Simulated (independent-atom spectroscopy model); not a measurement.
Simulated: specular X-ray reflectivity by Parratt recursion with Névot-Croce roughness and Henke factors; no beam divergence or background; θ is the grazing angle of incidence, not 2θ. Photon energy 8047.8 eV (λ = 1.5406 Å).

Question: A film of Bi₂Se₃ lies on SiO₂ (density 2.2 g/cm³, roughness 0.6 nm). What thickness, density and surface roughness give this curve?

```tsv
θ (°)	log₁₀ R
0.07	-0.02
0.09	-0.02
0.11	-0.03
0.13	-0.03
0.15	-0.04
0.17	-0.04
0.19	-0.05
0.21	-0.06
0.23	-0.07
0.25	-0.08
0.27	-0.10
0.29	-0.13
0.31	-0.17
0.33	-0.29
0.35	-0.56
0.37	-0.79
0.39	-1.04
0.41	-1.04
0.43	-1.46
0.45	-1.38
0.47	-1.37
0.49	-1.82
0.51	-1.80
0.53	-1.62
0.55	-1.89
0.57	-2.31
0.59	-1.98
0.61	-1.93
0.63	-2.30
0.65	-2.59
0.67	-2.21
0.69	-2.19
0.71	-2.59
0.73	-2.87
0.75	-2.46
0.77	-2.42
0.79	-2.77
0.81	-3.15
0.83	-2.73
0.85	-2.62
```

Answer: The curve was made with thickness 48.2 nm, density 6.79 g/cm³ and roughness 0.5 nm. In a fit the fringe spacing fixes the thickness, the fringe contrast, and the critical angle where the film's is the higher one, the density, and the decay at high angle the roughness. Three successive clear minima on this grid, from 0.65° to 0.81°, give λ/(2Δsin θ) ≈ 55 nm without a refraction correction.
